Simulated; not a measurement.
The relaxed structure here is a generated cell of TaN: the first start was made by placing the elements on the sites of a structure type, and the end was not matched to a known phase here, so it may be hypothetical. Known forms of TaN include space group No. 225.

The end point of a relaxation of TaN. These are r2SCAN (plane waves to 500 eV, PAW, scalar-relativistic) values and carry that method's errors.

```
CELL_PARAMETERS angstrom
      6.99619     0.00000     0.00000
      0.00000     3.30721     0.00000
      0.00000     0.00000     4.58605
ATOMIC_POSITIONS crystal
  N  0.84220 0.25000 0.00832
  N  0.34220 0.25000 0.49168
  N  0.15780 0.75000 0.99168
  N  0.65780 0.75000 0.50832
  Ta 0.10743 0.25000 0.74248
  Ta 0.60743 0.25000 0.75752
  Ta 0.89257 0.75000 0.25752
  Ta 0.39257 0.75000 0.24248
```

Q: Determine the symmetry and give the standard cell with its independent sites.

A: Space group Pnma (No. 62); a = 6.996 Å, b = 3.307 Å, c = 4.586 Å, α = 90.00°, β = 90.00°, γ = 90.00°

| atom | site | symmetry | x | y | z |
|---|---|---|---|---|---|
| N | 4c | .m. | 0.3422 | 0.2500 | 0.4917 |
| Ta | 4c | .m. | 0.1074 | 0.2500 | 0.7425 |

Q: Give the shortest distances between elements (the closest pairs, up to four, under 3.6 Å).

A: N–Ta 2.01 Å; N–N 2.76 Å; Ta–Ta 3.15 Å.

- Volume per atom: 13.26 Å³
- Band gap: no gap (metallic)
- Density of states at the Fermi level: about 0.40 states/eV/atom (0.05 eV Fermi–Dirac broadening, 7×14×10 k-mesh)

No spin polarisation in the result.

The run could not lose the symmetry of its start: the end is stationary, and may be a saddle point rather than a minimum.
